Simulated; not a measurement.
Mo2ZrC2O2:
```xyz
7
Lattice="3.0235 0.0000 0.0000 -1.5117 2.6184 0.0000 0.0000 0.0000 42.0000" Properties=species:S:1:pos:R:3 pbc="T T F"
O      1.5117     0.8728    17.1059
Mo     0.0000     1.7456    18.2842
C      1.5117     0.8728    19.5410
Zr     0.0000     0.0000    21.0000
C      0.0000     1.7456    22.4590
Mo     1.5117     0.8728    23.7158
O      0.0000     1.7456    24.8941
```
The layer is periodic in x and y and isolated along z.

Relaxed with PBE. Special points in fractions of this cell's reciprocal vectors: Γ (0.000, 0.000, 0.000); M (0.500, 0.000, 0.000); K (0.333, 0.333, 0.000).

Problem. List the band energies nearest the Fermi level at these points for DFT-PBE with spin–orbit coupling with PAW potentials.

Solution. In eV from the Fermi level; about four levels below and three above (degenerate sets whole), none deeper than 8.9 eV; points with the same levels are listed once.

| k | below | above |
|---|---|---|
| Γ | -0.49 -0.49 -0.03 -0.03 | 0.06 0.06 0.77 0.77 |
| M | -1.83 -1.83 -0.90 -0.90 | 0.71 0.71 1.44 1.44 |
| K | -1.25 -1.25 -1.06 -1.06 | 0.50 0.50 0.50 0.50 |

Space group P-3m1 (ordered double-metal MXene-type). The layer was typed in or built on a layer type; whether it exists free-standing was not checked. The PBE relaxation kept the symmetry of its start; whether a distortion lowers the energy is not shown. No spin polarisation was allowed. No Hubbard U is applied. On the 18 × 18 k-mesh the bands leave a small gap of 0.09 eV. The place of the Fermi level within it depends on the smearing (Gaussian, 0.05 eV).

Potentials: the later of the program's two PAW sets.
